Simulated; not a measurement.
V2GeB2:
```cif
data_B2GeV2
_chemical_formula_sum 'V2 Ge1 B2'
_space_group_name_H-M_alt 'P-6m2'
_space_group_IT_number 187
_space_group_name_Hall 'P -6 2'
_cell_length_a 2.98988
_cell_length_b 2.98988
_cell_length_c 6.65656
_cell_angle_alpha 90.000
_cell_angle_beta 90.000
_cell_angle_gamma 120.000
loop_
_atom_site_label
_atom_site_type_symbol
_atom_site_symmetry_multiplicity
_atom_site_Wyckoff_symbol
_atom_site_fract_x
_atom_site_fract_y
_atom_site_fract_z
_atom_site_occupancy
V1 V 2 h 0.33333 0.66667 0.28617 1
Ge1 Ge 1 a 0.00000 0.00000 0.00000 1
B1 B 1 b 0.00000 0.00000 0.50000 1
B2 B 1 f 0.66667 0.33333 0.50000 1
```

Relaxed at zero pressure with DFT-PBEsol with PAW potentials.

### Question
The volume is raised by 9 % and shape and atoms relax at that volume. What pressure results, and how do the axes share the change?

### Answer
-15.4 GPa; a 2.6 %, b 2.6 %, c 3.5 %; the energy rises by 48 meV/atom.

### Question
Give the new structure.

### Answer

Space group P-6m2 (No. 187); a = b = 3.069 Å, c = 6.888 Å, α = β = 90.00°, γ = 120.00°

```json
[
 {"atom": "V", "site": "2h", "symmetry": "3m.", "x": "0.3333", "y": "0.6667", "z": "0.2910"},
 {"atom": "Ge", "site": "1a", "symmetry": "-6m2", "x": "0.0000", "y": "0.0000", "z": "0.0000"},
 {"atom": "B", "site": "1b", "symmetry": "-6m2", "x": "0.0000", "y": "0.0000", "z": "0.5000"},
 {"atom": "B", "site": "1f", "symmetry": "-6m2", "x": "0.6667", "y": "0.3333", "z": "0.5000"}
]
```

The phase is kept; no other phase was compared at this pressure.

The start of the workflow was typed in or built on a structure type; neither database checked (COD, Materials Project) lists it. Whether it is the stable phase at ambient conditions was not checked. The PBEsol relaxation kept the symmetry of its start; whether a distortion lowers the energy is not shown. The workflow began spin-polarised and lost its moments.

Potentials: the earlier of the program's two PAW sets. The files were generated under PBE; for other functionals the program regenerates the frozen cores, and for LDA and PBEsol the local potential too.
